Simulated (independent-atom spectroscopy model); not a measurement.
Calculated for a thin film: kinematic factor at the mean atomic weight, Rutherford cross section in the laboratory frame with L'Ecuyer screening, area = atoms × cross section. Energy loss, isotope splitting and nuclear resonances are left out, resolution is ideal, and atoms about as light as the ion give no peak. Conditions: 2 MeV ⁴He ions, scattering angle 150°.

Q: Which composition gives this spectrum?

```tsv
energy (keV)	relative intensity
1145	17.7
1463	19.5
1738	100.0
```

In this model the signal per atom, relative to the largest, is 0.0775 for the peak at 1145, 0.228 for the peak at 1463, 1.00 for the peak at 1738.

A. Ti₂Al₇Pd₄
B. Ti₆Al₁₆Pd₇
C. Ti₁₂Al₃₂Pd₇
D. Ti₁₂Al₁₅Pd₁₄

A: B. Assignments: 1145 Al, 1463 Ti, 1738 Pd. Intensity over signal per atom gives Al 17.7/0.0775 ≈ 230, Ti 19.5/0.228 ≈ 86, Pd 100.0/1.00 ≈ 100, in the ratio 16 : 6 : 7.
